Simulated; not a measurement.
Simulated powder pattern, Cu Kα, λ = 1.54184 Å (kinematic, ideal powder, no thermal factors, no anomalous dispersion; the 30 strongest lines at most, above 1 %, up to 2θ = 90°):

| 2θ (°) | d (Å) | I/Imax (%) |
|---|---|---|
| 24.44 | 3.642 | 4.3 |
| 30.22 | 2.958 | 100 |
| 34.11 | 2.628 | 11 |
| 35.41 | 2.535 | 12 |
| 35.55 | 2.525 | 9.0 |
| 38.58 | 2.333 | 2.4 |
| 42.69 | 2.118 | 1.9 |
| 43.50 | 2.081 | 2.2 |
| 43.59 | 2.076 | 3.0 |
| 49.98 | 1.825 | 16 |
| 50.10 | 1.821 | 15 |
| 51.05 | 1.789 | 17 |
| 53.47 | 1.714 | 4.3 |
| 55.51 | 1.655 | 3.9 |
| 58.67 | 1.574 | 12 |
| 60.38 | 1.533 | 16 |
| 60.58 | 1.529 | 15 |
| 62.83 | 1.479 | 8.2 |
| 67.59 | 1.386 | 2.9 |
| 74.60 | 1.272 | 2.2 |
| 74.92 | 1.268 | 2.1 |
| 75.27 | 1.263 | 1.8 |
| 81.37 | 1.183 | 4.1 |
| 81.54 | 1.181 | 3.5 |
| 83.03 | 1.163 | 4.6 |
| 84.94 | 1.142 | 2.0 |
| 85.47 | 1.136 | 2.8 |
| 85.77 | 1.133 | 2.6 |
| 86.02 | 1.130 | 2.1 |
| 89.52 | 1.095 | 2.1 |

The pattern belongs to a structure relaxed with the unnamed program at the PBEsol level (PAW).

Task: Pick the material that matches.
A) MgO, rock salt
B) KTaO3, cubic perovskite
C) ZrO2, Pca2_1 (Zr on 4a, O on 4a, O on 4a)
D) IrO2, rutile

Result: C, ZrO2, Pca2_1 (Zr on 4a, O on 4a, O on 4a)

Task: Give the lattice parameters.

Result: a = 5.257 Å, b = 5.050 Å, c = 5.070 Å.

The cell was relaxed with PBEsol under the symmetry of its start. The run is not spin-polarised.

Potentials: the later of the program's two PAW sets.
